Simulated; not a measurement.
HfGeSe:
```
HfGeSe
1.0
    3.70366     0.00000     0.00000
    0.00000     3.70366     0.00000
    0.00000     0.00000     8.23769
Hf Ge Se
2 2 2
Direct
  0.00000   0.50000   0.73970
  0.50000   0.00000   0.26030
  0.00000   0.00000   0.00000
  0.50000   0.50000   0.00000
  0.50000   0.00000   0.62145
  0.00000   0.50000   0.37855
```

Relaxed with r²SCAN. Special points in fractions of this cell's reciprocal vectors: Γ (0.000, 0.000, 0.000); X (0.000, 0.500, 0.000); M (0.500, 0.500, 0.000); Z (0.000, 0.000, 0.500); R (0.000, 0.500, 0.500); A (0.500, 0.500, 0.500).

### Question
List the band energies nearest the Fermi level at these points for DFT-r²SCAN with PAW potentials.

### Answer
In eV from the Fermi level; about four levels below and three above (degenerate sets whole), none deeper than 8.9 eV; points with the same levels are listed once.

```tsv
k	below	above
Γ	-2.32 -2.17 -2.17 -1.18	0.07 0.31 1.50 1.50
X	-2.22 -2.22 -0.70 -0.70	0.58 0.58 2.09 2.09
M	-4.27 -4.27 -2.58 -2.58	3.03 3.03 3.29 3.29
Z	-3.13 -3.13 -2.52 -2.14 -2.14	0.51 0.98 1.56
R	-1.92 -1.92 -0.44 -0.44	0.73 0.73 2.02 2.02
A	-3.83 -3.83 -2.66 -2.66	1.33 1.33 3.05 3.05
```

Space group P4/nmm. The workflow started from a Materials Project entry (that database holds measured and hypothetical structures alike); the Crystallography Open Database files this formula in space group No. 129, but the cells were not matched. Its standing as an ambient phase is unchecked. The cell keeps a stress of up to 0.3 GPa. The cell was relaxed with r²SCAN under the symmetry of its start; whether a distortion lowers the energy is not shown. The run is not spin-polarised. A small band overlap can be real or an error of a semilocal functional. Scalar-relativistic: spin–orbit coupling is off unless named, which matters more the heavier the elements.

Potentials: the later of the program's two PAW sets.
